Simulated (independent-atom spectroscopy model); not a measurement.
## X-ray reflectivity of ZnO / TiN / Ta / GaN

Model calculation of the specular X-ray reflectivity by Parratt recursion with Névot-Croce roughness and Henke factors; no beam divergence or background; θ is the grazing angle of incidence, not 2θ. Photon energy 8047.8 eV; layers from the top.

| layer | density (g/cm³) | thickness (nm) | roughness of its top (nm) |
| --- | --- | --- | --- |
| ZnO | 5.4 | 21.7 | 0.22 |
| TiN | 5 | 32 | 0.14 |
| Ta | 14.18 | 51.4 | 0.29 |
| GaN | 6.15 | substrate | 0.43 |

(θ (°), log₁₀ R): (0.060, 0.00), (0.070, 0.00), (0.080, 0.00), (0.090, -0.01), (0.100, -0.01), (0.110, -0.01), (0.120, -0.01), (0.130, -0.01), (0.140, -0.01), (0.150, -0.01), (0.160, -0.01), (0.170, -0.01), (0.180, -0.01), (0.190, -0.01), (0.200, -0.01), (0.210, -0.02), (0.220, -0.02), (0.230, -0.02), (0.240, -0.02), (0.250, -0.02), (0.260, -0.02), (0.270, -0.03), (0.280, -0.03), (0.290, -0.04), (0.300, -0.05), (0.310, -0.08), (0.320, -0.20), (0.330, -0.35), (0.340, -0.42), (0.350, -1.46), (0.360, -0.68), (0.370, -0.48), (0.380, -0.76), (0.390, -1.84), (0.400, -0.69), (0.410, -0.46), (0.420, -0.51), (0.430, -0.86), (0.440, -1.16), (0.450, -0.72), (0.460, -0.58), (0.470, -0.68), (0.480, -1.05), (0.490, -1.61), (0.500, -1.36), (0.510, -1.07), (0.520, -1.02), (0.530, -1.20), (0.540, -1.57), (0.550, -2.25), (0.560, -2.06), (0.570, -1.54), (0.580, -1.44), (0.590, -1.43), (0.600, -1.49), (0.610, -1.86), (0.620, -2.91), (0.630, -2.45), (0.640, -2.06), (0.650, -1.77)

The reflectivity stays below one half from 0.33° on. Away from its ends the grid shows 6 minima deeper than 0.02 in log₁₀ R, and log₁₀ R is -1.8 at 0.65°.
